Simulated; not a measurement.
A starting guess for BeTe:

```
CELL_PARAMETERS angstrom
      0.00000     2.62376     2.62376
      2.62376     0.00000     2.62376
      2.62376     2.62376     0.00000
ATOMIC_POSITIONS crystal
  Be 0.00000 0.00000 0.00000
  Te 0.50000 0.50000 0.50000
```

Q: What pressure does the unnamed program at the r²SCAN level (PAW) find here?

A: 5.3 GPa.

Q: Cell and atoms are relaxed under the start's symmetry. What changes?

A: The volume grows by 7.0 % and the energy changes by -19 meV/atom; space group Fm-3m. Structure at the end of this first relaxation, on a coarse k-mesh:
```
CELL_PARAMETERS angstrom
      0.00000     2.68326     2.68326
      2.68326     0.00000     2.68326
      2.68326     2.68326     0.00000
ATOMIC_POSITIONS crystal
  Be 0.00000 0.00000 0.00000
  Te 0.50000 0.50000 0.50000
```

The start of the workflow was typed in or built on a structure type; neither database checked (COD, Materials Project) lists it. COD files the formula under space group No. 216, so this cell is another polymorph or a model. Whether it is the stable phase at ambient conditions was not checked. Symmetry was held in the r²SCAN relaxation; whether a distortion lowers the energy is not shown. Spin–orbit coupling is left out wherever it is not named.

Potentials: the earlier of the program's two PAW sets. The files were generated under PBE; for other functionals the program regenerates the frozen cores, and for LDA and PBEsol the local potential too.
